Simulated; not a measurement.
**Property card for KP$_{4}$**

All numbers below come from DFT PBE, scalar-relativistic, plane waves, PAW.

Settings: cutoff 420 eV, Γ-centred mesh 10×10×10 on the computed 5-atom cell, Gaussian smearing of 0.10 eV; no spin polarisation.

The structure is relaxed at this level of theory with its symmetry kept, and needn't be the ground state of this composition.

```yaml
crystal:
  lattice:
    - [-3.79261, 3.79261, 2.10742]
    - [3.79261, -3.79261, 2.10742]
    - [3.79261, 3.79261, -2.10742]
  atoms:
    - { symbol: K, position: [0.00000, 0.00000, 0.00000] }
    - { symbol: P, position: [0.56837, 0.12421, 0.69258] }
    - { symbol: P, position: [0.87579, 0.56837, 0.44416] }
    - { symbol: P, position: [0.43163, 0.87579, 0.30742] }
    - { symbol: P, position: [0.12421, 0.43163, 0.55584] }
```

Task: Formation energy from the elements' standard states (uncorrected)?

Result: +0.093 eV/atom.

Task: Kohn–Sham band gap?

Result: none (metal).

Task: Density of states at the Fermi level?

Result: 2.0 states/eV per cell.

Task: Orbital (Löwdin) character within 0.5 eV of the Fermi level?

Result: P 3p 91 %, unprojected 5 %.

Task: Bader charge by site (e)?

Result: K (1 in the cell) 0.80, P (4 in the cell) -0.20.

The cell was found from a structure generator's guess, not taken from experiment. Löwdin shares on free-atom orbitals overweight diffuse shells.

Wall time of the runs with 5 atoms in the input, where recorded: PBE cell relaxation, 1.9 min; PBE single point, 2 min. They ran on one thread of Intel Xeon Platinum 8488C (Sapphire Rapids). Launch command: `dft run input.yaml --threads 1 --pin off --max-ram 2560MiB --backend cpu --events-out ev --progress --plain --runs-dir out`. Each time covers all that its run computed. The hosts were shared, so the times are rough. The program was a development build.
